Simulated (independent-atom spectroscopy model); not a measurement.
Simulated: angle-resolved photoelectron peak ratio of a uniform film on a substrate, with effective attenuation lengths from TPP-2M inelastic mean free paths (nominal band gaps) corrected for elastic scattering by the single-scattering albedo, Dirac-Hartree-Slater cross sections, magic-angle geometry in the dipole approximation. Angles are from the surface normal. Film GaP (3.74 g/cm³) on InP (4.81 g/cm³), photon energy 1486.7 eV, peaks Ga 2p3/2 (film) and In 3d5/2 (substrate).

Attenuation lengths: 0.889 nm for the film peak in the film, 2.05 nm for the substrate peak in the film and 1.98 nm in the substrate.

Question: The model is R = R∞·[1 − exp(−d/(L_f cos θ))]/exp(−d/(L_s cos θ)), with L_f and L_s the lengths of the film and substrate peaks in the film, and R∞ = 0.8226 the ratio of the two bulk signals. How thick is the film?

```csv
emission angle (°),film/substrate ratio
0,0.904
10,0.919
20,0.964
30,1.05
40,1.20
45,1.30
50,1.45
55,1.65
```

Answer: d = 1.0 nm. At normal emission 1 − exp(−d/L_f) = 0.675 and exp(−d/L_s) = 0.614, which gives R ≈ 0.904.
